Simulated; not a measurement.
ScPtN2 (R-3m), relaxed with r²SCAN (plane waves, PAW): a = b = 3.241 Å, c = 17.916 Å, α = β = 90.00°, γ = 120.00°.

| Item | Value |
|---|---|
| ΔH_f (eV/atom) | -0.32 |
| B₀ by P(V) fit (GPa) | 109 |

Problem. The same phase is relaxed and computed with PBE in the same code. What are the cell and these values now?

Solution. a = 3.263 Å, b = 3.263 Å, c = 17.966 Å, α = 90.00°, β = 90.00°, γ = 120.00°.

ΔH_f (eV/atom): -0.21
B₀ by P(V) fit (GPa): 105

Typed or built starts, not in the databases checked: ScPtN2, R-3m (Sc on 3b, Pt on 3a, N on 6c). All cells were relaxed under the symmetry of their starts (and spin orders); stability against distortions was not tested throughout. Named crystals with no word on spin ran without spin polarisation. Scalar-relativistic: spin–orbit coupling is off unless named, which matters more the heavier the elements.

Potentials: the earlier of the program's two PAW sets. The files were generated under PBE; for other functionals the program regenerates the frozen cores, and for LDA and PBEsol the local potential too.

The program is a plane-wave DFT code.

Formation energies count from the lowest solids of the elements computed at the same level, not from gases.
